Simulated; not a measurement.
An input (plane waves, PAW) for FrGdS₂ (space group R-3m, from a cell of CsGdS2) that has something wrong with it:

```yaml
crystal:
  lattice:
    - [2.04798105093, 1.182402411066, 8.071186252298]
    - [-2.04798105093, 1.182402411066, 8.071186252298]
    - [0.0, -2.364804822082, 8.071186252305]
  atoms:
    - { symbol: Fr, position: [0.0, 0.0, 0.0] }
    - { symbol: Gd, position: [0.5, 0.5, 0.5], spin: 7.0 }
    - { symbol: S, position: [0.2266728045, 0.2266728045, 0.2266728045] }
    - { symbol: S, position: [0.7733271955, 0.7733271955, 0.7733271955] }
basis:
  ecutwfc: 600
  ecutrho_ratio: 5
kpoints:
  mp_grid: { grid: [6, 6, 6] }
hamiltonian:
  xc: pbesol
scf:
  occupations: { method: fermi_dirac, width: 0.3 }
  n_extra_bands: 0
  max_iter: 75
output:
  forces: true
  stress: true
magnetization:
  spin_polarized: true
```

Launched as:
```sh
dft run input.yaml --threads 4 --pin off --max-ram 4096MiB --backend cpu --events-out ev --progress --plain --runs-dir out
```

Question: What is wrong with it?

Answer: Too few bands. Against the sound input: scf.n_extra_bands: 0; scf.occupations: {"method": "gaussian", "width": 0.05} → {"method": "fermi_dirac", "width": 0.3} (the cap on iterations is only a precaution).

What the program printed:

```
Error: inconsistent input (scf.n_extra_bands): n_bands = 25 cannot host the net starting moment |Σ_I m_I| = 7.0000 μB: with N_el = 49 the majority spin channel must hold (N_el + |M|)/2 = 28.0000 electrons at no more than one per band — at least 28 bands (25 bands cap the reachable moment at 2·n_bands − N_el = 1.0000 μB); raise scf.n_extra_bands until at least 28 bands are solved (omitted, it auto-derives to 37)
```

The input was refused before any iteration. It ran for 0.09 s on 4 threads of AMD EPYC 9R45 96-Core Processor (Zen 5), with other jobs on the host, peak memory 0.12 GiB. The run before the change (PBEsol, 600 eV, 6×6×6 mesh) gave:

```tsv
run	P (GPa)	gap on the mesh (eV)	cell moment (μB)	largest force component (eV/Å)
sound	0.0	1.71	7.00	0.001
```

The two runs also differ in their start: the sound one had the moments 0.00, 7.58, 0.00, 0.00 μB typed, and went on from the state of an earlier run.

This is a trial structure made by placing the elements on a prototype's sites, so it needn't be the stable form.

Of that run: Semilocal functionals without a U place occupied f levels too high and empty ones too low, so gaps that touch them come out too small. The run wasn't fully tested for a lower electronic state. No antiparallel order was tried.
